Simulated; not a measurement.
SnO2:
Space group P4₂/nmc, origin choice 1 (No. 137); a = 3.5482 Å, b = 3.5482 Å, c = 5.4313 Å, α = 90.00°, β = 90.00°, γ = 90.00°

```json
[
 {"atom": "Sn", "site": "2a", "symmetry": "-4m2", "x": "0.0000", "y": "0.0000", "z": "0.0000"},
 {"atom": "O", "site": "4d", "symmetry": "2mm.", "x": "0.0000", "y": "0.5000", "z": "0.1768"}
]
```

Relaxed with r²SCAN. r²SCAN in a plane-wave PAW code gives a gap of 1.72 eV.

What gap does HSE06 give on the same cell (PAW)?

2.63 eV, 0.91 eV more. The hybrid was solved on a coarser mesh and at special points; the gap given is the minimum over both.

Cost on shared cores: the r²SCAN run (SCF on a 8×8×5 mesh, then bands and DOS) roughly 110 core-seconds, the HSE06 run (SCF on 5×5×3, then a few points) around 90 core-seconds (rough); the tasks are unlike.

Space group P4_2/nmc. A made-up cell: these elements were put on the sites of a structure type; neither database checked (COD, Materials Project) lists it. It is not the phase usual at ambient conditions (space group No. 136). The cell was relaxed with r²SCAN under the symmetry of its start. At this level the phase is mechanically unstable. Scalar-relativistic: spin–orbit coupling is off unless named, which matters more the heavier the elements.

Potentials: the earlier of the program's two PAW sets. The files were generated under PBE; for other functionals the program regenerates the frozen cores, and for LDA and PBEsol the local potential too.
